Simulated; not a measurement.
Formation energies at 0 K from PBEsol (plane waves, PAW), against the elements in the same set-up, with no fitted corrections:

```tsv
phase	ΔH_f (eV/atom)
Hf3Ge, P4_2/n (Hf on 8g, Hf on 8g, Hf on 8g, Ge on 8g)	-0.515
HfGe, P-6m2 (Hf on 1a, Ge on 1f)	-0.446
```

Problem. Is HfGe2, Cmcm (Hf on 4c, Ge on 4c, Ge on 4c) stable against these phases and the elements? Estimate its formation energy too.

Solution. Its ΔH_f is -0.564 eV/atom. The lowest competing mixture is 0.67 HfGe + 0.33 Ge (fractions of atoms) at -0.298 eV/atom, so it lies 266 meV/atom below it and is stable within this set. This margin is no measure of its real stability: the HfGe here is a hypothetical cell, and known hafnium germanides such as Hf5Ge3 are missing from the set. With them the margin can be much smaller.

Constructed cells (a structure type filled with these elements, in neither database checked): HfGe, P-6m2 (Hf on 1a, Ge on 1f). Standing as an ambient phase not checked: HfGe2, Cmcm (Hf on 4c, Ge on 4c, Ge on 4c); Hf3Ge, P4_2/n (Hf on 8g, Hf on 8g, Hf on 8g, Ge on 8g). All cells were relaxed under the symmetry of their starts (and spin orders); stability against distortions was not tested throughout. Rows with no word on spin ran without spin polarisation. Spin–orbit coupling is left out wherever it is not named.

Potentials: the later of the program's two PAW sets.

Formation energies count from the lowest solids of the elements computed at the same level, not from gases.
